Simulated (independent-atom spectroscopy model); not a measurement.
Simulated characterisation of Si₃N₄

Density 3.17 g/cm³ (nominal value); formula mass 140 g/mol; mass fractions Si 60.1 %, N 39.9 %.

**Photoelectron survey.** Simulated survey. Each area is atoms × Dirac-Hartree-Slater cross section × dipole angular factor (unpolarised light) × TPP-2M mean free path, with flat transmission and tabulated elemental binding energies, so there are no chemical shifts. The TPP-2M gap parameter is 5.3 eV. At this photon energy non-dipole terms are ignored and TPP-2M is extrapolated. Listed are full shells bound by more than 14 eV, with kinetic energy above 150 eV and area above 1 % of the strongest (a doublet is listed only if both partners pass the cuts on binding and kinetic energy, and then whole if its stronger partner passes 1 %); Auger lines and the 2s levels of N, O and F are left out, and shallow levels are bands in real solids.

Conditions: photon energy 5414.7 eV, 90° between source and analyser.

Peaks as binding energy (eV) (assignment, relative intensity): 99.2 (Si 2p3/2, 1.0), 99.8 (Si 2p1/2, 0.53), 149.7 (Si 2s, 8.4), 401.6 (N 1s, 11.1), 1839.0 (Si 1s, 100.0).

**Core-loss edges.** Simulated for a thin specimen: atoms × partial cross section (first Born approximation, Dirac-Hartree-Slater continuum), single scattering, no white lines or giant resonances. Listed are K, p, d and f edges from 35 to 3200 eV; where a pair is split by more than 0.35 of the window only the lower edge is given, and overlap of windows is ignored.

Conditions: 300 keV beam, collection semi-angle 20 mrad, window 100 eV.

| edge (eV) | assignment | relative intensity | cross section (b) |
| --- | --- | --- | --- |
| 99 | Si L2,3 | 100.0 | 80900 |
| 402 | N K | 4.7 | 2840 |
| 1839 | Si K | 0.12 | 97.6 |

**X-ray fluorescence.** Calculated with the Sherman equation for a thick sample under monochromatic light: primary fluorescence only, ideal detector. Only a fixed set of main lines is modelled (Kα, Kβ; from Sc Lℓ, Lη, Lα, Lβ1-4,6,15, Lγ1-3; from Gd Mα and Mβ, which are rough), and Siegbahn partners within 80 eV are merged at their weighted mean. Lines under 1 keV or 0.3 % are left out.

Conditions: 17.479 keV photons, incidence 90°, take-off 30° from the surface.

| energy (keV) | assignment | relative intensity | depth (μm) |
| --- | --- | --- | --- |
| 1.740 | Si Kα1,2 | 100.0 | 3.1 |
| 1.836 | Si Kβ1,3 | 3.2 | 3.6 |

The depth is the 1/e sampling depth of each line in this geometry.

**Electron-excited X-ray lines.** Simulated for a thin foil from relativistic binary-encounter-Bethe cross sections with tabulated yields, Coster-Kronig feeding and branching; no absorption or detector response. Only a fixed set of main lines is modelled (Kα, Kβ; from Sc Lℓ, Lη, Lα, Lβ1-4,6,15, Lγ1-3; from Gd Mα and Mβ, which are rough), and Siegbahn partners within 80 eV are merged at their weighted mean. Lines under 0.5 % are left out.

Conditions: 200 keV beam, spectrum up to 10 keV.

Peaks as energy (keV) (assignment, relative intensity): 0.392 (N Kα1,2, 69.0), 1.740 (Si Kα1,2, 100.0), 1.836 (Si Kβ1,3, 2.8).

**Photon attenuation.** Computed as the mass-weighted sum of elemental attenuation coefficients from the Elam tables.

| hν (keV) | μ/ρ (cm²/g) | half-value layer (mm) | photo (%) | coherent (%) | incoherent (%) |
| --- | --- | --- | --- | --- | --- |
| 4.66 | 194.6 | 0.0112 | 99.5 | 0.5 | 0.0 |
| 8.048 | 41.15 | 0.0531 | 98.3 | 1.4 | 0.3 |
| 17.48 | 4.301 | 0.508 | 91.8 | 4.9 | 3.3 |
| 20 | 2.927 | 0.747 | 89.1 | 5.9 | 5.0 |
| 30 | 0.9852 | 2.22 | 74.9 | 9.4 | 15.8 |
| 113 | 0.1603 | 13.6 | 6.6 | 5.5 | 87.9 |
| 140.5 | 0.1450 | 15.1 | 3.6 | 4.0 | 92.3 |
| 144 | 0.1435 | 15.2 | 3.4 | 3.9 | 92.7 |
| 200 | 0.1258 | 17.4 | 1.4 | 2.3 | 96.3 |
| 661.7 | 0.07725 | 28.3 | 0.1 | 0.4 | 99.6 |

**Photoelectron survey.** Simulated survey. Each area is atoms × Dirac-Hartree-Slater cross section × dipole angular factor (unpolarised light) × TPP-2M mean free path, with flat transmission and tabulated elemental binding energies, so there are no chemical shifts. The TPP-2M gap parameter is 5.3 eV. Listed are full shells bound by more than 14 eV, with kinetic energy above 150 eV and area above 1 % of the strongest (a doublet is listed only if both partners pass the cuts on binding and kinetic energy, and then whole if its stronger partner passes 1 %); Auger lines and the 2s levels of N, O and F are left out, and shallow levels are bands in real solids.

Conditions: photon energy 1486.7 eV, 60° between source and analyser.

```tsv
binding energy (eV)	assignment	relative intensity
99.2	Si 2p3/2	25.6
99.8	Si 2p1/2	13.1
149.7	Si 2s	47.0
401.6	N 1s	100.0
```

**Electron mean free paths.** Calculated: TPP-2M for λ, Dirac partial waves of free atoms for elastic scattering, and the effective attenuation length L = λ(1 − 0.738 ω), ω being the single-scattering albedo. The TPP-2M gap parameter is 5.3 eV. Both formulas are extrapolated above 2 keV.

TPP-2M valence count per formula unit: 32; free-electron plasmon energy 24.5 eV.

```
energy (eV)  inelastic λ (nm)  elastic (nm)  transport (nm)  albedo  attenuation length (nm)
        100             0.627         0.265           0.579   0.520                    0.387
        200             0.819         0.397            1.27   0.392                    0.582
        243             0.910         0.447            1.63   0.358                    0.670
        300              1.03         0.508            2.14   0.325                    0.784
        500              1.44         0.709            4.35   0.249                     1.18
        700              1.84         0.896            7.11   0.205                     1.56
       1770              3.76          1.81            30.2   0.111                     3.45
       8000              13.1          6.58             391   0.032                     12.8
```

**X-ray optical constants.** Calculated from Henke scattering factors for independent atoms, n = 1 − δ + iβ; rough below about 100 eV and near edges. The attenuation length counts photoabsorption alone, and no critical angle is given where β exceeds 0.3 δ.

```
hν (eV)          δ          β  attenuation length (μm)  critical angle (°)
   70.6  5.267e-02  1.905e-02                   0.0734                   –
    266  7.193e-03  3.082e-03                    0.120                   –
  392.4  3.124e-03  9.025e-04                    0.279                4.53
  676.8  1.394e-03  2.967e-04                    0.491                3.03
 1486.7  2.786e-04  1.616e-05                     4.11                1.35
   2330  1.195e-04  1.692e-05                     2.50               0.886
 2984.3  7.499e-05  6.861e-06                     4.82               0.702
 4510.8  3.299e-05  1.442e-06                     15.2               0.465
   5780  2.002e-05  5.539e-07                     30.8               0.363
17479.3  2.157e-06  6.871e-09                      822               0.119
```

The total electron density is 0.952 per Å³.

**Electron mean free paths.** Computed with TPP-2M (inelastic) and free-atom Dirac partial waves (elastic, transport); the effective attenuation length for overlayers is L = λ(1 − 0.738 ω) with albedo ω = λ/(λ + λ_tr). The TPP-2M gap parameter is 5.3 eV. Both formulas are extrapolated above 2 keV.

TPP-2M valence count per formula unit: 32; free-electron plasmon energy 24.5 eV.

| energy (eV) | inelastic λ (nm) | elastic (nm) | transport (nm) | albedo | attenuation length (nm) |
| --- | --- | --- | --- | --- | --- |
| 500 | 1.44 | 0.709 | 4.35 | 0.249 | 1.18 |
| 700 | 1.84 | 0.896 | 7.11 | 0.205 | 1.56 |
| 858 | 2.14 | 1.04 | 9.69 | 0.181 | 1.85 |
| 1000 | 2.40 | 1.16 | 12.2 | 0.164 | 2.11 |
| 1200 | 2.77 | 1.34 | 16.3 | 0.145 | 2.47 |
| 1400 | 3.12 | 1.50 | 20.7 | 0.131 | 2.82 |
| 2790 | 5.43 | 2.62 | 63.8 | 0.078 | 5.11 |
| 10000 | 15.8 | 8.03 | 577 | 0.027 | 15.5 |

**Photoelectron survey.** Simulated without chemical shifts from Dirac-Slater cross sections, dipole angular factors and TPP-2M paths; analyser transmission is flat. The TPP-2M gap parameter is 5.3 eV. At this photon energy non-dipole terms are ignored and TPP-2M is extrapolated. Listed are full shells bound by more than 14 eV, with kinetic energy above 150 eV and area above 1 % of the strongest (a doublet is listed only if both partners pass the cuts on binding and kinetic energy, and then whole if its stronger partner passes 1 %); Auger lines and the 2s levels of N, O and F are left out, and shallow levels are bands in real solids.

Conditions: photon energy 5414.7 eV, 60° between source and analyser.

```tsv
binding energy (eV)	assignment	relative intensity
99.2	Si 2p3/2	1.3
99.8	Si 2p1/2	0.65
149.7	Si 2s	8.4
401.6	N 1s	11.1
1839.0	Si 1s	100.0
```

**X-ray fluorescence.** Calculated with the Sherman equation for a thick sample under monochromatic light: primary fluorescence only, ideal detector. Only a fixed set of main lines is modelled (Kα, Kβ; from Sc Lℓ, Lη, Lα, Lβ1-4,6,15, Lγ1-3; from Gd Mα and Mβ, which are rough), and Siegbahn partners within 80 eV are merged at their weighted mean. Lines under 1 keV or 0.3 % are left out.

Conditions: 17.479 keV photons, incidence 45°, take-off 45° from the surface.

| energy (keV) | assignment | relative intensity | depth (μm) |
| --- | --- | --- | --- |
| 1.740 | Si Kα1,2 | 100.0 | 4.4 |
| 1.836 | Si Kβ1,3 | 3.2 | 5.1 |

The depth is the 1/e sampling depth of each line in this geometry.

**X-ray optical constants.** With n = 1 − δ + iβ, δ and β are computed by summing Henke factors over the formula unit; they are rough near edges. The attenuation length counts photoabsorption alone, and no critical angle is given where β exceeds 0.3 δ.

| hν (eV) | δ | β | attenuation length (μm) | critical angle (°) |
| --- | --- | --- | --- | --- |
| 91.84 | 2.475e-02 | 8.585e-03 | 0.125 | – |
| 161 | 1.298e-02 | 1.232e-02 | 0.0498 | – |
| 197 | 1.138e-02 | 7.130e-03 | 0.0702 | – |
| 524.9 | 2.200e-03 | 7.283e-04 | 0.258 | – |
| 1253.6 | 4.009e-04 | 3.068e-05 | 2.57 | 1.62 |
| 1910 | 1.587e-04 | 3.396e-05 | 1.52 | 1.02 |
| 2470 | 1.075e-04 | 1.372e-05 | 2.91 | 0.840 |
| 4510.8 | 3.299e-05 | 1.442e-06 | 15.2 | 0.465 |
| 8047.8 | 1.027e-05 | 1.518e-07 | 80.8 | 0.260 |
| 22162.9 | 1.340e-06 | 2.612e-09 | 1700 | 0.0938 |

The total electron density is 0.952 per Å³.
